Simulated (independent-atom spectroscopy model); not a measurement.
**X-ray reflectivity of LiNbO₃ / SrTiO₃**

Calculated: specular X-ray reflectivity by Parratt recursion with Névot-Croce roughness and Henke factors; no beam divergence or background; θ is the grazing angle of incidence, not 2θ. Photon energy 10000 eV; layers from the top.

```csv
layer,density (g/cm³),thickness (nm),roughness of its top (nm)
LiNbO₃,4.07,4.78,0.14
SrTiO₃,5.12,substrate,0.33
```

(θ (°), log₁₀ R): (0.100, -0.01), (0.150, -0.02), (0.200, -0.03), (0.250, -0.18), (0.300, -1.31), (0.350, -1.91), (0.400, -2.34), (0.450, -2.59), (0.500, -2.71), (0.550, -2.77), (0.600, -2.83), (0.650, -2.89), (0.700, -2.98), (0.750, -3.08), (0.800, -3.20), (0.850, -3.34), (0.900, -3.49), (0.950, -3.66), (1.000, -3.85), (1.050, -4.02), (1.100, -4.17), (1.150, -4.26), (1.200, -4.30), (1.250, -4.30), (1.300, -4.30), (1.350, -4.29), (1.400, -4.31), (1.450, -4.34), (1.500, -4.40), (1.550, -4.47), (1.600, -4.56), (1.650, -4.66), (1.700, -4.78), (1.750, -4.90), (1.800, -5.01), (1.850, -5.09), (1.900, -5.14), (1.950, -5.15), (2.000, -5.15), (2.050, -5.15)

The reflectivity stays below one half from 0.3° on. Away from its ends the grid shows no minima deeper than 0.02 in log₁₀ R, and log₁₀ R is -5.1 at 2.05°.
